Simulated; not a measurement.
A starting guess for SnSe:

```yaml
crystal:
  lattice:
    - [11.37000, 0.00000, 0.00000]
    - [0.00000, 4.18600, 0.00000]
    - [0.00000, 0.00000, 4.43900]
  atoms:
    - { symbol: Se, position: [0.85550, 0.25000, 0.48280] }
    - { symbol: Se, position: [0.64450, 0.75000, 0.98280] }
    - { symbol: Se, position: [0.35550, 0.25000, 0.01720] }
    - { symbol: Se, position: [0.14450, 0.75000, 0.51720] }
    - { symbol: Sn, position: [0.11870, 0.25000, 0.09880] }
    - { symbol: Sn, position: [0.38130, 0.75000, 0.59880] }
    - { symbol: Sn, position: [0.61870, 0.25000, 0.40120] }
    - { symbol: Sn, position: [0.88130, 0.75000, 0.90120] }
```

Problem. What pressure and largest force component does the unnamed program at the r²SCAN+D4 level (PAW) find here?

Solution. 0.9 GPa and 0.16 eV/Å.

Problem. Cell and atoms are relaxed under the start's symmetry. What changes?

Solution. The volume grows by 6.1 % and the energy changes by -19 meV/atom; space group Pnma. Structure at the end of this first relaxation, on a coarse k-mesh:
```yaml
crystal:
  lattice:
    - [11.70098, 0.00000, 0.00000]
    - [0.00000, 4.12577, 0.00000]
    - [0.00000, 0.00000, 4.64194]
  atoms:
    - { symbol: Se, position: [0.85243, 0.25000, 0.48744] }
    - { symbol: Se, position: [0.64757, 0.75000, 0.98744] }
    - { symbol: Se, position: [0.35243, 0.25000, 0.01256] }
    - { symbol: Se, position: [0.14757, 0.75000, 0.51256] }
    - { symbol: Sn, position: [0.12132, 0.25000, 0.12039] }
    - { symbol: Sn, position: [0.37868, 0.75000, 0.62039] }
    - { symbol: Sn, position: [0.62132, 0.25000, 0.37961] }
    - { symbol: Sn, position: [0.87868, 0.75000, 0.87961] }
```

The cell was relaxed with r²SCAN+D4 under the symmetry of its start. Spin–orbit coupling is left out wherever it is not named.

Potentials: the later of the program's two PAW sets.
